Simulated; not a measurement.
An input:

Input:
```yaml
crystal:
  lattice:
    - [3.0221851935, 0.0, 0.0]
    - [-1.5110925967, 2.6172891525, 0.0]
    - [0.0, 0.0, 2.8597390459]
  atoms:
    - { symbol: Ta, position: [0.0, 0.0, 0.0] }
    - { symbol: C, position: [0.3333333333, 0.6666666667, 0.5] }
kpoints:
  mp_grid: { grid: [16, 16, 14] }
  band_path:
    path:
      - [[0.0, 0.0, 0.0], [0.5, 0.0, 0.0], [0.3333333333, 0.3333333333, 0.0], [0.0, 0.0, 0.0], [0.0, 0.0, 0.5], [0.5, 0.0, 0.5], [0.3333333333, 0.3333333333, 0.5], [0.0, 0.0, 0.5]]  # Γ-M-K-Γ-A-L-H-A
      - [[0.5, 0.0, 0.5], [0.5, 0.0, 0.0]]  # L-M
      - [[0.3333333333, 0.3333333333, 0.5], [0.3333333333, 0.3333333333, 0.0]]  # H-K
    npoints: 12
basis: { xc_grid: 2 }
hamiltonian:
  xc: pbesol
  pseudopotentials: { paw: { folder: ./paw }, kind: paw }
scf:
  n_extra_bands: 8
  convergence: { dr2_threshold: 0.0000000001 }
  occupations: { method: gaussian, width: 0.05 }
checkpoint: { write: metal.run }
output:
  forces: true
  stress: true
  eigenvalues: true
  cutoff_correction: 700 eV
  dos:
    e_range: [-15.0, 12.0]
    de: 0.05
    nscf_kmesh: { grid: [24, 24, 22] }
    projected: { site_lists: { cell: [C, Ta] } }
```

Task: How many symmetry operations and irreducible k-points will the run report?

Result: 12 operations, 240 of 3584 k-points.

Task: With a cutoff of 420 eV, how many plane waves at Γ?

Result: 417.

It took roughly 30 core-seconds on shared server cores.

Space group P-6m2. The start of the workflow was typed in or built on a structure type; the Crystallography Open Database copy checked does not list it. It is not the phase usual at ambient conditions (space group No. 225). The PBEsol relaxation kept the symmetry of its start; of distortions, only those at the zone centre were tested. No spin polarisation was allowed. Scalar-relativistic: spin–orbit coupling is off unless named, which matters more the heavier the elements.

Potentials: the earlier of the program's two PAW sets. The files were generated under PBE; for other functionals the program regenerates the frozen cores, and for LDA and PBEsol the local potential too.

The program is a plane-wave DFT code.
